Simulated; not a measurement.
The relaxed structure here is a generated cell of TiSi2: the first start was made by a random draw of sites in a space group, and the end was not matched to a known phase here, so it may be hypothetical. Known forms of TiSi2 include space group No. 63, 70.

One stationary structure of TiSi2. Space group I-4m2 (No. 119). Calculation: PBE (plane waves to 420 eV, PAW, scalar-relativistic).

Space group I-4m2 (No. 119); a = 5.119 Å, b = 5.119 Å, c = 15.947 Å, α = 90.00°, β = 90.00°, γ = 90.00°

```json
[
 {"atom": "Si", "site": "8g", "symmetry": "..2", "x": "0.2495", "y": "0.2495", "z": "0.0000"},
 {"atom": "Si", "site": "4e", "symmetry": "2mm.", "x": "0.0000", "y": "0.0000", "z": "0.3699"},
 {"atom": "Ti", "site": "4f", "symmetry": "2mm.", "x": "0.5000", "y": "0.0000", "z": "0.1025"},
 {"atom": "Ti", "site": "2d", "symmetry": "-4m2", "x": "0.5000", "y": "0.0000", "z": "0.2500"}
]
```
(The calculation used a cell of 9 atoms; values per cell refer to that cell.)

| Quantity | Value |
|---|---|
| Volume per atom | 23.22 Å³ |
| Density | 2.48 g/cm³ |
| Band gap | no gap (metallic) |
| Density of states at the Fermi level | about 0.53 states/eV/atom (0.05 eV Fermi–Dirac broadening, 13×13×13 k-mesh) |
| Shortest distances | Ti–Ti 2.35 Å; Si–Ti 2.44 Å; Si–Si 2.55 Å |
| k-mesh | 13×13×13 |

Band energies at high-symmetry points (eV from the Fermi level; labels of this space group; no spin-orbit coupling), from −5 eV up to 1.4 eV:

| point | energies |
|---|---|
| Γ | -3.04 -3.04 -2.63 -2.60 -2.21 -2.21 -1.57 -1.57 -1.50 -0.71 -0.51 0.06 0.56 0.56 0.56 0.72 1.22 |
| X | -3.91 -3.73 -2.92 -2.18 -2.10 -2.02 -1.11 -1.07 -0.65 -0.48 -0.42 -0.20 0.32 0.40 0.71 0.76 0.98 1.39 |
| P | -3.89 -3.76 -2.91 -2.14 -2.10 -2.06 -1.09 -1.07 -0.67 -0.42 -0.36 -0.31 0.34 0.42 0.51 0.77 0.94 |
| N | -4.76 -4.62 -3.99 -2.68 -2.37 -2.11 -1.66 -1.16 -1.03 -0.98 -0.80 0.27 0.27 0.43 0.61 0.75 1.03 1.27 |
| M | -4.69 -3.05 -3.05 -3.04 -2.58 -2.27 -2.27 -1.59 -1.31 -1.31 -0.66 -0.65 -0.41 0.09 0.09 0.53 0.76 |
| S | -4.80 -4.51 -3.97 -2.70 -2.37 -2.23 -1.65 -1.16 -1.06 -1.05 -0.65 0.07 0.19 0.38 0.52 0.89 1.12 1.41 |
| S0 | -4.80 -4.51 -3.97 -2.70 -2.37 -2.23 -1.65 -1.16 -1.06 -1.05 -0.65 0.07 0.19 0.38 0.52 0.89 1.12 1.41 |
| R | -3.89 -3.70 -2.93 -2.20 -2.09 -2.08 -1.23 -1.15 -0.66 -0.47 -0.36 -0.35 0.22 0.34 0.62 0.92 1.22 1.26 |

The calculation was run without spin polarisation, so it does not show whether a magnetic state lies lower.

The run could not lose the symmetry of its start: the end is stationary, and may be a saddle point rather than a minimum.
